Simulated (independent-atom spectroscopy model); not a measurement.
## MnSbO₄: electron backscattering and penetration

Material: MnSbO₄, density 5.107 g/cm³ (from a DFT-relaxed cell). Monte Carlo simulation with 6000 electron tracks, free-atom Dirac elastic cross sections and the Joy-Luo stopping power; no straggling, secondaries or channelling.

Input settings:

```yaml
task: "sem"
elements: ["Mn", "Sb", "O"]
counts: [1, 1, 4]
density: 5.107   # g/cm^3
beam_energy: [7, 20, 30]   # keV
tilt: 70   # deg
```

Beam tilt 70° from the normal.

| beam (keV) | backscatter coefficient | mean exit energy / beam energy | depth holding 99 % of tracks (nm) | median deposition depth (nm) | radius holding 90 % of exits (nm) |
| --- | --- | --- | --- | --- | --- |
| 7 | 0.56 | 0.79 | 270 | 65 | 180 |
| 20 | 0.58 | 0.81 | 1500 | 390 | 980 |
| 30 | 0.58 | 0.82 | 3100 | 800 | 1900 |

Run: 1.3 s of CPU time on 1 thread of Intel(R) Xeon(R) Processor @ 2.60GHz (shared host), peak memory 0.87 GiB.
